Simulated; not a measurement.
NiTe2 (CdI2 type), relaxed with r²SCAN (plane waves, PAW): a = b = 3.858 Å, c = 5.471 Å, α = β = 90.00°, γ = 120.00°.

```
Property        Value
--------------  -----
ΔH_f (eV/atom)  -0.23
```

### Question
The same phase is relaxed and computed with LDA in the same code. What are the cell and these values now?

### Answer
a = b = 3.7952 Å, c = 5.1127 Å, α = β = 90.00°, γ = 120.00°.

- ΔH_f (eV/atom) = -0.27

Standing as an ambient phase not checked: NiTe2, CdI2 type. Weakly bound layers, chains or molecules computed without a dispersion correction, so cells and soft constants are ill determined: NiTe2, CdI2 type with r²SCAN; NiTe2, CdI2 type with LDA. All cells were relaxed under the symmetry of their starts (and spin orders); stability against distortions was not tested throughout. Rows with no word on spin ran without spin polarisation. Scalar-relativistic: spin–orbit coupling is off unless named, which matters more the heavier the elements.

Potentials: the later of the program's two PAW sets.

The program is a plane-wave DFT code.

Formation energies count from the lowest solids of the elements computed at the same level, not from gases.
